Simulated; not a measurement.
Relaxed candidate structures of Bi2Se3:

A. Pn-3m, origin choice 1 (No. 224), cP10; a = b = c = 6.9172 Å, α = β = γ = 90.00°; Bi 4b (0.250, 0.250, 0.250); Se 6d (0.000, 0.000, 0.500); non-magnetic

B. P-3m1 (No. 164), hP5; a = b = 4.161 Å, c = 10.237 Å, α = β = 90.00°, γ = 120.00°; Bi 2d (0.333, 0.667, 0.190); Se 1a (0.000, 0.000, 0.000); Se 2d (0.667, 0.333, 0.341); non-magnetic

C. R32, hexagonal axes (No. 155), hR5; a = b = 7.3272 Å, c = 10.8715 Å, α = β = 90.00°, γ = 120.00°; Se 9e (0.294, 0.294, 0.500); Bi 6c (0.000, 0.000, 0.331); non-magnetic

Problem. Put the candidates in order of energy per atom, lowest first, for r2SCAN (plane waves to 500 eV, PAW, scalar-relativistic).

Solution. B (reference, the lowest of the structures calculated here), C (+0.186 eV/atom), A (+0.38 eV/atom)

Problem. Give each candidate's band gap.

Solution. No gap: A. B: 0.92 eV (no spin-orbit coupling); C: 0.92 eV (no spin-orbit coupling).

Probably no minimum, since a slightly shaken restart fell lower: R32, hR5, non-magnetic (by 0.05 eV/atom, to P1). 1 run with a doubtful electronic state, a coarser numerical grid, an end not at rest or a source that can't be used is left out. 1 generated cell of layers, chains or molecules, poorly bound without dispersion, is left out. B too is a stack of Se–Bi–Se–Bi–Se layers, relaxed without a dispersion correction, so the spacing between its layers, and with it the gap, is probably too large. Each run could gain symmetry but not lose that of its start, so entries can be saddle points. Known forms of Bi2Se3 include space group No. 166. That form is not among the structures calculated here. All of these are generated cells (placed on structure types, drawn at random, substituted or restacked) that were not matched to a known phase here. Each structure is listed in the lowest spin state found for it. Static energies at zero pressure. Each cell has its own k-point mesh; energy differences are given only to the digits this allows. No spin polarisation in the result. Without spin-orbit coupling the bands of the heavy element are not split, so the gap can be far off.
